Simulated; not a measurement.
The relaxed structure here is a generated cell of ZrRh: the first start was made by placing the elements on the sites of a structure type, and the end was not matched to a known phase here, so it may be hypothetical.

One stationary structure of ZrRh. Space group P6₃/mmc (No. 194), AFLOW prototype AB_hP8_194_ad_f (B_i, as in TiAs). Computed with PBE (plane waves to 420 eV, PAW, scalar-relativistic).

```cif
data_Rh4Zr4
_chemical_formula_sum 'Zr4 Rh4'
_space_group_name_H-M_alt 'P 1'
_space_group_IT_number 1
_cell_length_a 3.51691
_cell_length_b 3.51691
_cell_length_c 14.36615
_cell_angle_alpha 90.000
_cell_angle_beta 90.000
_cell_angle_gamma 120.000
loop_
_space_group_symop_operation_xyz
  'x, y, z'
loop_
_atom_site_label
_atom_site_type_symbol
_atom_site_fract_x
_atom_site_fract_y
_atom_site_fract_z
_atom_site_occupancy
Zr1 Zr 0.33333 0.66667 0.62476 1
Zr2 Zr 0.66667 0.33333 0.12476 1
Zr3 Zr 0.66667 0.33333 0.37524 1
Zr4 Zr 0.33333 0.66667 0.87524 1
Rh1 Rh 0.00000 0.00000 0.50000 1
Rh2 Rh 0.00000 0.00000 0.00000 1
Rh3 Rh 0.33333 0.66667 0.25000 1
Rh4 Rh 0.66667 0.33333 0.75000 1
```

```json
{
 "volume_per_atom": "19.24 Å³",
 "band_gap": "no gap (metallic)",
 "Density of states at the Fermi level": "about 0.43 states/eV/atom (0.05 eV Fermi–Dirac broadening, 15×15×4 k-mesh)",
 "shortest_distances": "Rh–Zr 2.71 Å; Zr–Zr 3.52 Å; Rh–Rh 3.52 Å",
 "k-mesh": "15×15×4"
}
```

Band energies at high-symmetry points (eV from the Fermi level; labels of this space group; no spin-orbit coupling), from −5 eV up to 1.8 eV:

```tsv
point	energies
Γ	-4.35 -4.01 -3.94 -3.71 -3.57 -3.57 -3.34 -3.34 -3.32 -2.88 -2.88 -2.81 -2.81 -2.76 -2.76 -2.75 -2.75 -2.24 -2.24 -1.86 -1.86 -0.99 0.48 0.48 0.81 1.20 1.71 1.71
M	-4.58 -4.27 -3.85 -3.77 -3.58 -3.50 -3.35 -3.29 -3.22 -2.97 -2.92 -2.91 -2.71 -2.48 -2.31 -2.21 -2.15 -1.41 -1.29 -1.25 -1.23 -1.20 -0.77 -0.75 -0.72 -0.59 -0.46 0.46 1.06 1.25 1.44 1.57 1.75
K	-3.52 -3.52 -3.48 -3.34 -3.24 -3.17 -3.17 -3.15 -3.15 -3.03 -2.97 -2.97 -2.91 -2.87 -2.87 -2.20 -2.20 -2.20 -2.01 -2.01 -1.12 -0.51 -0.51 -0.31 -0.12 0.05 0.41 0.41 0.79 0.95 0.99 0.99 1.19 1.19
A	-4.27 -4.27 -4.20 -4.20 -3.64 -3.64 -3.45 -3.45 -3.45 -3.45 -3.02 -3.02 -3.02 -3.02 -2.41 -2.41 -2.41 -2.41 -2.25 -2.25 -2.25 -2.25 -0.22 -0.22 1.02 1.02 1.02 1.02
L	-4.46 -4.46 -3.78 -3.78 -3.50 -3.50 -3.34 -3.34 -3.12 -3.12 -2.95 -2.95 -2.50 -2.50 -2.39 -2.39 -1.74 -1.74 -1.33 -1.33 -1.22 -1.22 -0.75 -0.75 -0.63 -0.63 0.07 0.07 1.11 1.11 1.43 1.43
H	-3.41 -3.41 -3.36 -3.36 -3.35 -3.35 -3.28 -3.28 -3.13 -3.13 -3.10 -3.10 -2.61 -2.61 -2.48 -2.48 -2.21 -2.21 -2.10 -2.10 -0.86 -0.86 -0.49 -0.49 0.28 0.28 0.40 0.40 0.69 0.69 0.85 0.85 1.32 1.32
```

No spin polarisation in the result.

The run could not lose the symmetry of its start: the end is stationary, and may be a saddle point rather than a minimum.
